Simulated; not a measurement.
LaAlO₃ in space group R-3c (No. 167; La on 6a, Al on 6b, O on 18e) at seven volumes, plane-wave PAW HSE06, shape and atoms relaxed at each. One row is withheld.

```
V (Å³/atom)  P (GPa)  gap on the k-mesh (eV)
-----------  -------  ----------------------
9.856          22.99                    5.20
10.181         14.07                    5.32
10.506             ?                       ?
10.831          0.00                    5.47
11.155         -5.54                    5.53
11.480        -10.27                    5.59
11.805        -14.31                    5.64
```

Q: Fit the shown pressures and predict the withheld one.

A: P = (3/2)B₀(x^(7/2) − x^(5/2))[1 + (3/4)(B′ − 4)(x − 1)] with x = (V₀/V)^(2/3). Least squares on the six rows gives V₀ = 10.830 Å³/atom, B₀ = 199 GPa, B′ = 4.25. At V = 10.506, x = 1.0205 and P = 6.45 GPa. The run itself gave 6.48 GPa.

Q: Do the same for the gap.

A: A parabola in y = ln(V/V₀) gives E_g = 5.47 + (2.3)y + (-5)y² eV; at y = -0.0304 that is 5.40 eV. The run gave 5.40 eV.

The cell was relaxed with HSE06 under the symmetry of its start. Scalar-relativistic: spin–orbit coupling is off unless named, which matters more the heavier the elements.

Potentials: the later of the program's two PAW sets.
